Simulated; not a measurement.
Input file for the program:

Input:
```yaml
crystal:
  lattice:
    - [5.0207881324, 0.0, 0.0]
    - [0.0, 5.0207881324, 0.0]
    - [0.0, 0.0, 32.0]
  periodic: [true, true, false]
  atoms:
    - { symbol: Si, position: [0.0, 0.0, 0.5] }
    - { symbol: Si, position: [0.5, 0.5, 0.5] }
    - { symbol: P, position: [0.1627965816, 0.6627965816, 0.5422827888] }
    - { symbol: P, position: [0.8372034184, 0.3372034184, 0.5422827888] }
    - { symbol: P, position: [0.6627965816, 0.8372034184, 0.4577172112] }
    - { symbol: P, position: [0.3372034184, 0.1627965816, 0.4577172112] }
kpoints:
  mp_grid: { grid: [8, 8, 1] }
hamiltonian:
  xc: r2scan
  dispersion: d4
  pseudopotentials: { kind: paw }
scf:
  occupations: { method: gaussian, width: 0.005 }
relax:
  f_tol: 0.005
  max_steps: 150
output:
  eigenvalues: true
  stress: true
  write_potential: true
  volumetric_format: []
```

Output (shortened):

```
WARN output.stress: scf.convergence.dr2_threshold = 2.5e-8 eV (the default of a walk held to its f_tol) is looser than the 6e-10 eV advised for a printed …
Pseudopotential: Si, paw, valence charge 4
Pseudopotential: P, paw, valence charge 5
Functional definition: r2SCAN
Crystal: 6 atoms, lattice volume = 806.666 Å³
Basis set: ecut = 500 eV, 20385 PW (Γ), exchange–correlation on 160×160×960 points (64 copies of the dense FFT grid, shifted against one another)
Bands: 20, of which v1, the nominal top of the filled ones, is band 14 counted from 1 (13 counted from 0)
Symmetry: 8 space group operations
Space group: P-421m (ITA 113), of the structure as read, at distance tolerance 9.3e-5 Å
k-points: 15 of 64
SCF iter   1: F=—  HF=-4315.494060 eV  |F-HF|=—  |Δ(HF+E_count)|=         —  Δρ=1.86e-3  dr2=3.49e-2  dr2_τ=3.48e-2  ethr=1.77e-3  ⟨swp⟩=13.9  Hψ=2863  notcnv=0
preconditioner: auto → Resta (q_TF=auto, 1.558 Å⁻¹)
SCF iter   2: F=—  HF=-4315.528828 eV  |F-HF|=—  |Δ(HF+E_count)|=   3.48e-2  Δρ=1.01e-3  dr2=7.04e-3  dr2_τ=9.04e-5  ethr=1.25e-4  ⟨swp⟩=3.9  Hψ=921  notcnv=0  defer=24
SCF iter   3: F=—  HF=-4315.530075 eV  |F-HF|=—  |Δ(HF+E_count)|=   1.25e-3  Δρ=2.26e-4  dr2=1.10e-3  dr2_τ=2.04e-5  ethr=2.51e-5  ⟨swp⟩=3.2  Hψ=573  notcnv=0  defer=24
SCF iter   4: F=—  HF=-4315.530001 eV  |F-HF|=—  |Δ(HF+E_count)|=   7.35e-5  Δρ=7.68e-5  dr2=6.96e-5  dr2_τ=9.07e-7  ethr=3.93e-6  ⟨swp⟩=3.7  Hψ=701  notcnv=0  defer=24
SCF iter   5: F=—  HF=-4315.530005 eV  |F-HF|=—  |Δ(HF+E_count)|=   3.35e-6  Δρ=2.20e-5  dr2=3.59e-6  dr2_τ=1.12e-7  ethr=2.49e-7  ⟨swp⟩=2.3  Hψ=566  notcnv=0  defer=24
SCF iter   6: F=-4315.530012 eV  HF=-4315.530011 eV  |F-HF|=4.99e-7  |Δ(HF+E_count)|=   6.49e-6  Δρ=4.33e-6  dr2=1.59e-7  dr2_τ=3.56e-9  ethr=2.23e-9  ⟨swp⟩=24.3  Hψ=3780  notcnv=0
SCF 1 converged in 6 iterations: F = -4315.530012 eV  dr2 = 1.59e-7
relax step   1: F+E_penalty+E_count = -4315.53001166 eV  Δ(F+E_penalty+E_count) = +0.000e0 eV  max|allowed force component| = 4.294e-1 eV/Å  Δτ_max = 0.0000 Å  (6 SCF iters, dr2 threshold 6.25e-7 eV, accepted)
Crystal: 6 atoms, lattice volume = 806.666 Å³
iter 1 solved again at ethr=3.48e-5 eV; its pass at ethr=3.10e-3 eV (dr2=9.74e-3 eV) is discarded
SCF iter   1: F=—  HF=-4315.589089 eV  |F-HF|=—  |Δ(HF+E_count)|=         —  Δρ=1.28e-3  dr2=9.81e-3  dr2_τ=1.40e-2  ethr=3.48e-5  ⟨swp⟩=3.8  Hψ=1873  notcnv=0  defer=26
preconditioner: auto → Resta (q_TF=auto, 1.558 Å⁻¹)
SCF iter   2: F=—  HF=-4315.619282 eV  |F-HF|=—  |Δ(HF+E_count)|=   3.02e-2  Δρ=6.87e-4  dr2=2.17e-3  dr2_τ=6.02e-5  ethr=3.48e-5  ⟨swp⟩=3.0  Hψ=610  notcnv=0  defer=26
SCF iter   3: F=—  HF=-4315.620205 eV  |F-HF|=—  |Δ(HF+E_count)|=   9.23e-4  Δρ=1.08e-4  dr2=9.90e-5  dr2_τ=2.22e-6  ethr=7.77e-6  ⟨swp⟩=3.2  Hψ=559  notcnv=0  defer=26
SCF iter   4: F=—  HF=-4315.620246 eV  |F-HF|=—  |Δ(HF+E_count)|=   4.05e-5  Δρ=3.63e-5  dr2=2.75e-5  dr2_τ=3.57e-7  ethr=4.12e-8  ⟨swp⟩=30.1  Hψ=4816  notcnv=0
SCF iter   5: F=-4315.620243 eV  HF=-4315.620242 eV  |F-HF|=6.19e-7  |Δ(HF+E_count)|=   3.31e-6  Δρ=9.82e-6  dr2=6.74e-7  dr2_τ=1.50e-8  ethr=4.12e-8  ⟨swp⟩=18.7  Hψ=3831  notcnv=0
SCF 2 converged in 5 iterations: F = -4315.620243 eV  dr2 = 6.74e-7
relax step   2: F+E_penalty+E_count = -4315.62024287 eV  Δ(F+E_penalty+E_count) = -9.023e-2 eV  max|allowed force component| = 1.995e-1 eV/Å  Δτ_max = 0.0553 Å  (5 SCF iters, dr2 threshold 1.15e-5 eV, accepted)
Crystal: 6 atoms, lattice volume = 806.666 Å³
SCF iter   1: F=—  HF=-4315.628773 eV  |F-HF|=—  |Δ(HF+E_count)|=         —  Δρ=7.80e-4  dr2=4.75e-3  dr2_τ=4.91e-3  ethr=1.11e-4  ⟨swp⟩=5.1  Hψ=1174  notcnv=0  defer=26
preconditioner: auto → Resta (q_TF=auto, 1.558 Å⁻¹)
SCF iter   2: F=—  HF=-4315.636076 eV  |F-HF|=—  |Δ(HF+E_count)|=   7.30e-3  Δρ=3.97e-4  dr2=8.23e-4  dr2_τ=2.67e-5  ethr=1.70e-5  ⟨swp⟩=4.1  Hψ=896  notcnv=0  defer=26
SCF iter   3: F=—  HF=-4315.636327 eV  |F-HF|=—  |Δ(HF+E_count)|=   2.51e-4  Δρ=1.41e-4  dr2=1.52e-4  dr2_τ=2.54e-6  ethr=2.94e-6  ⟨swp⟩=3.3  Hψ=604  notcnv=0  defer=26
SCF iter   4: F=—  HF=-4315.636364 eV  |F-HF|=—  |Δ(HF+E_count)|=   3.78e-5  Δρ=4.11e-5  dr2=1.01e-5  dr2_τ=2.56e-7  ethr=5.42e-7  ⟨swp⟩=2.8  Hψ=639  notcnv=0  defer=26
SCF iter   5: F=-4315.636371 eV  HF=-4315.636371 eV  |F-HF|=2.74e-7  |Δ(HF+E_count)|=   6.27e-6  Δρ=7.46e-6  dr2=3.14e-7  dr2_τ=2.76e-9  ethr=8.89e-9  ⟨swp⟩=27.2  Hψ=4036  notcnv=0
SCF 3 converged in 5 iterations: F = -4315.636371 eV  dr2 = 3.14e-7
  Residual-converged pass: ⟨swp⟩=1.0  Hψ=360  notcnv=0  max |occ|·‖R‖ = 6.8e-9 eV (tolerance 1.0e-8 eV)  dr2=3.14e-7  dr2_τ=2.76e-9  dr2_onsite=4.07e-9  max |Δocc| = 0.0e0
relax step   3: F+E_penalty+E_count = -4315.63637089 eV  Δ(F+E_penalty+E_count) = -1.613e-2 eV  max|allowed force component| = 3.030e-2 eV/Å  Δτ_max = 0.0311 Å  (5 SCF iters, dr2 threshold 2.49e-6 eV, accepted)
Crystal: 6 atoms, lattice volume = 806.666 Å³
SCF iter   1: F=—  HF=-4315.636557 eV  |F-HF|=—  |Δ(HF+E_count)|=         —  Δρ=6.81e-5  dr2=5.69e-5  dr2_τ=3.03e-5  ethr=8.38e-7  ⟨swp⟩=4.2  Hψ=1097  notcnv=0  defer=26
preconditioner: auto → Resta (q_TF=auto, 1.558 Å⁻¹)
SCF iter   2: F=—  HF=-4315.636551 eV  |F-HF|=—  |Δ(HF+E_count)|=   5.65e-6  Δρ=2.70e-5  dr2=5.14e-6  dr2_τ=2.43e-7  ethr=2.03e-7  ⟨swp⟩=2.9  Hψ=826  notcnv=0  defer=26
SCF iter   3: F=—  HF=-4315.636552 eV  |F-HF|=—  |Δ(HF+E_count)|=   1.94e-7  Δρ=1.38e-5  dr2=8.34e-7  dr2_τ=2.63e-8  ethr=1.84e-8  ⟨swp⟩=2.4  Hψ=482  notcnv=0  defer=26
SCF iter   4: F=—  HF=-4315.636552 eV  |F-HF|=—  |Δ(HF+E_count)|=   4.62e-7  Δρ=3.62e-6  dr2=6.86e-8  dr2_τ=1.69e-9  ethr=2.98e-9  ⟨swp⟩=2.9  Hψ=595  notcnv=0  defer=26
SCF iter   5: F=-4315.636552 eV  HF=-4315.636552 eV  |F-HF|=1.43e-9  |Δ(HF+E_count)|=   4.91e-8  Δρ=5.54e-7  dr2=1.67e-9  dr2_τ=1.55e-11  ethr=2.05e-10  ⟨swp⟩=20.1  Hψ=3076  notcnv=0
SCF 4 converged in 5 iterations: F = -4315.636552 eV  dr2 = 1.67e-9
relax step   4: F+E_penalty+E_count = -4315.63655213 eV  Δ(F+E_penalty+E_count) = -1.812e-4 eV  max|allowed force component| = 1.070e-3 eV/Å  Δτ_max = 0.0022 Å  (5 SCF iters, accepted)
Crystal: 6 atoms, lattice volume = 806.666 Å³
iter 1 solved again at ethr=6.00e-12 eV; its pass at ethr=3.10e-3 eV (dr2=1.68e-9 eV) is discarded
SCF iter   1: F=—  HF=-4315.636552 eV  |F-HF|=—  |Δ(HF+E_count)|=         —  Δρ=5.54e-7  dr2=1.68e-9  dr2_τ=1.55e-11  ethr=6.00e-12  ⟨swp⟩=2.4  Hψ=2198  notcnv=0
preconditioner: auto → Resta (q_TF=auto, 1.558 Å⁻¹)
SCF iter   2: F=-4315.636552 eV  HF=-4315.636552 eV  |F-HF|=5.13e-10  |Δ(HF+E_count)|=   1.21e-9  Δρ=2.94e-7  dr2=4.40e-10  dr2_τ=5.23e-12  ethr=5.98e-12  ⟨swp⟩=10.1  Hψ=2168  notcnv=0
SCF 5 converged in 2 iterations: F = -4315.636552 eV  dr2 = 4.40e-10
WARN: The output density's exchange-correlation potential varies sharply where the density is thin …
the relaxation is at rest under the 8 symmetry operations that the run kept from its start: a minimum is not shown …
SCF converged after 2 iterations
Stability not checked: this state was not tested for a lower state beside it, because too few of the mixer's solves of this state at the end of the SCF gave a …
Free energy (F): -4315.636552 eV
Harris-Foulkes:  -4315.636552 eV  (|F-HF|=5.13e-10)
Internal energy: -4315.636552 eV  (E = F + TS)
E sigma→0 (E₀):  -4315.636552 eV
Fermi energy:    -4.937042 eV
--- Per-component energies (eV) ---
  E_band       = -320.037891
  E_kinetic    = 357.633052
  E_local      = -18958.075533  (includes V_loc(G=0)·N_el)
  E_nonlocal   = 181.884340
  E_hartree    = 9237.903806
  E_xc         = -334.268845
  E_vxc        = -358.011275  (∫ρ·V_xc dr)
  E_paw        = -3341.741049  (= ΣΔE_a)
  E_vpaw       = -36.034384  (= ΣTr[D̂ρ^β])
  E_aug_tail   = 0.000011  (compensation charges beyond the density's cutoff)
  E_vtau       = 16.757939  (kinetic-family band-sum trace: ∫τ·v_τ [+ j·A + Jᵃ·Aᵃ] dr)
  E_ewald      = 8541.978782
  E_disp       = -0.434883  (pairwise vdW)
  E_core_change = -0.516235  (= ΣΔE_core)
  E_smearing   =  0.000000  (= −TS)
  E_closure    = 0.000000  (closes the sum)
  Σ components = -4315.636552   (vs F -4315.636552, Δ=0.00e0)
  [band-id]    e_kinetic+e_local+e_nonlocal+2·e_hartree+e_vxc+e_vpaw+e_augmentation_tail+e_vtau = -320.038237   (vs E_band -320.037891, Δ=-3.46e-4)
--- Forces (eV/Å), atoms counted from 1 ---
  atom   1  Si     0.00000000     0.00000000     0.00000000
  atom   2  Si     0.00000000     0.00000000     0.00000000
  atom   3  P     -0.00106962    -0.00106962     0.00005036
  atom   4  P      0.00106962     0.00106962     0.00005036
  atom   5  P     -0.00106962     0.00106962    -0.00005036
  atom   6  P      0.00106962    -0.00106962    -0.00005036
  max |Σ_I F_I| component: 1.39e-17 eV/Å
--- 2D stress c σ (N/m, compression-positive) ---
       -2.628747       0.000000       0.000000
        0.000000      -2.628747       0.000000
        0.000000       0.000000       0.000000
  P = ½ c Tr σ = -2.6287 N/m
--- Band table (eV; the first three rows and the last of 15) ---
  k-point 0: bands = ["-19.7300", "-17.7241", "-14.8857", "-14.8857", "-13.8366", "-12.3042", "-10.1189", "-9.4933", "-9.4933", "-9.2450", "-8.0051", "-7.6782", "-6.6491", "-6.6491", "-3.7462", "-3.5261", "-3.5261", "-2.7029", "-1.1290", "-0.7830"]
  k-point 1: bands = ["-19.6564", "-17.7444", "-15.3005", "-14.9459", "-13.3784", "-12.3594", "-10.0320", "-9.7257", "-9.6002", "-8.9683", "-7.9066", "-7.6481", "-6.7654", "-6.7015", "-3.6411", "-3.5905", "-3.2591", "-2.6706", "-1.5482", "-0.6293"]
  k-point 2: bands = ["-19.4396", "-17.8684", "-15.7835", "-15.1358", "-12.7585", "-12.4429", "-9.8969", "-9.8222", "-9.6803", "-8.8962", "-7.8134", "-7.8074", "-6.7195", "-6.5784", "-3.6909", "-3.4470", "-2.7799", "-2.5134", "-1.8639", "-0.4768"]
  k-point 14: bands = ["-17.9539", "-17.9539", "-16.9708", "-16.9708", "-12.2292", "-12.2292", "-10.6591", "-10.6591", "-7.4312", "-7.4312", "-7.3686", "-7.3686", "-6.5379", "-6.5379", "-3.1319", "-3.1319", "-2.0772", "-2.0772", "-1.7217", "-1.7217"]
--- Relaxed structure (4 steps of the walk, 4 accepted, 0 SCFs on fresh bases) ---
  F+E_penalty+E_count = -4315.63655213 eV   max|allowed force component| = 1.070e-3 eV/Å
  cell:  # Å, volume = 806.6660 Å³
    - [5.0207881324, 0.0, 0.0]
    - [0.0, 5.0207881324, 0.0]
    - [0.0, 0.0, 32.0]
  atoms:
    - { symbol: Si, position: [0.0, 1.7275410057460323e-19, 0.5] }
    - { symbol: Si, position: [0.5, 0.5, 0.5] }
    - { symbol: P, position: [0.15689267352531283, 0.6568926735253128, 0.5399964056845826] }
    - { symbol: P, position: [0.8431073264746872, 0.34310732647468717, 0.5399964056845826] }
    - { symbol: P, position: [0.6568926735253128, 0.8431073264746872, 0.46000359431541743] }
    - { symbol: P, position: [0.34310732647468717, 0.15689267352531283, 0.46000359431541743] }
```

Cost: very roughly 6 core-minutes on shared cores.

This run is a variant of the relaxed cell: strain +4 % along x, +4 % along y, atoms relaxed.

The layer was typed in or built on a layer type; whether it exists free-standing was not checked. The strained cell keeps its size and symmetry.

Potentials: the later of the program's two PAW sets.

The program is a plane-wave DFT code.
